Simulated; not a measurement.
SrZn2As2:
```yaml
crystal:
  lattice:
    - [4.21424, 0.00000, 0.00000]
    - [-2.10712, 3.64964, 0.00000]
    - [0.00000, 0.00000, 7.27101]
  atoms:
    - { symbol: Sr, position: [0.00000, 0.00000, 0.00000] }
    - { symbol: Zn, position: [0.66667, 0.33333, 0.37141] }
    - { symbol: Zn, position: [0.33333, 0.66667, 0.62859] }
    - { symbol: As, position: [0.66667, 0.33333, 0.72781] }
    - { symbol: As, position: [0.33333, 0.66667, 0.27219] }
```

Relaxed with r²SCAN. Special points in fractions of this cell's reciprocal vectors: Γ (0.000, 0.000, 0.000); M (0.500, 0.000, 0.000); K (0.333, 0.333, 0.000); A (0.000, 0.000, 0.500); L (0.500, 0.000, 0.500); H (0.333, 0.333, 0.500).

Problem. List the band energies nearest the valence-band maximum at these points for the unnamed program at the r²SCAN level (PAW).

Solution. In eV from the valence-band maximum; about four levels below and three above (degenerate sets whole), none deeper than 8.9 eV; points with the same levels are listed once.

| k | below | above |
|---|---|---|
| Γ | -1.32 -1.32 -0.15 0.00 0.00 | 0.72 1.30 2.42 |
| M | -2.80 -2.37 -2.17 -1.46 | 1.00 3.13 3.18 |
| K | -4.21 -2.25 -2.25 -2.15 | 3.57 3.59 3.59 |
| A | -0.90 -0.90 -0.67 -0.67 | 0.76 2.07 3.31 3.31 |
| L | -2.79 -2.61 -1.12 -1.09 | 1.38 1.86 2.61 |
| H | -3.81 -2.78 -1.99 -1.99 | 2.39 2.39 4.89 |

Space group P-3m1. The first step of the workflow began from a Materials Project structure, measured or hypothetical; the Crystallography Open Database copy checked does not list it. Its standing as an ambient phase is unchecked. The r²SCAN relaxation kept the symmetry of its start; its stability against distortions is not shown here. Spin–orbit coupling is left out wherever it is not named.

Potentials: the later of the program's two PAW sets.
